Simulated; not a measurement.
All numbers below come from an electronic-structure code, DFT PBE, scalar-relativistic, plane waves, PAW. All cells share a 420 eV cutoff and Γ-centred k meshes spaced at most about 0.3 Å⁻¹ (about 0.25 or finer for metals, 2π included). Cells run with spin keep no moment; the others have no spin polarisation.

All energies are static (0 K, no zero-point motion). Both are relaxed sheets, periodic along a and b.

Two relaxed structures of RhO₂:

A.

```cif
data_structure
_symmetry_space_group_name_H-M 'P 1'
_symmetry_Int_Tables_number 1
_cell_length_a 3.6889
_cell_length_b 3.6889
_cell_length_c 23.8000
_cell_angle_alpha 90.000
_cell_angle_beta 90.000
_cell_angle_gamma 90.000
_cell_volume 323.88
loop_
_atom_site_label
_atom_site_type_symbol
_atom_site_fract_x
_atom_site_fract_y
_atom_site_fract_z
_atom_site_occupancy
Rh1 Rh 0.00000 0.00000 0.29412 1
O1 O 0.50000 0.00000 0.29412 1
O2 O 0.00000 0.50000 0.29412 1
```

B.

```cif
data_structure
_symmetry_space_group_name_H-M 'P 1'
_symmetry_Int_Tables_number 1
_cell_length_a 3.0724
_cell_length_b 3.0724
_cell_length_c 31.8401
_cell_angle_alpha 90.000
_cell_angle_beta 90.000
_cell_angle_gamma 120.000
_cell_volume 260.29
loop_
_atom_site_label
_atom_site_type_symbol
_atom_site_fract_x
_atom_site_fract_y
_atom_site_fract_z
_atom_site_occupancy
Rh1 Rh 0.00000 0.00000 0.29837 1
O1 O 0.00000 0.00000 0.24502 1
O2 O 0.00000 0.00000 0.35171 1
```

Problem. Which would you expect to be lower, and how large is the difference?

Solution. A is lower, by 0.47 eV/atom. A has layer group p4/mmm (No. 61), 4.5 Å²/atom and no gap on its mesh; B has layer group p6/mmm (No. 80), 2.7 Å²/atom and no gap. Counting O atoms around Rh (those within 1.25 times the shortest such distance or 1.15 times the sum of covalent radii), A has Rh 4 and B has Rh 2. In A, Rh at height 0.00 Å has 4 O at 1.84 Å; O at height 0.00 Å has 2 Rh at 1.84 Å. In B, Rh at height 1.70 Å has 2 O at 1.70 Å; O at height 0.00 Å has 1 Rh at 1.70 Å. Both come from invented guesses. Shaken at random and relaxed again, A came back. Checks on A: no imaginary mode at Γ (other wave vectors untested).

In p6/mmm an odd number of electrons in the primitive cell allows no gap without spin; a larger cell or a magnetic state could open one. Cells without such a test can be saddle points.
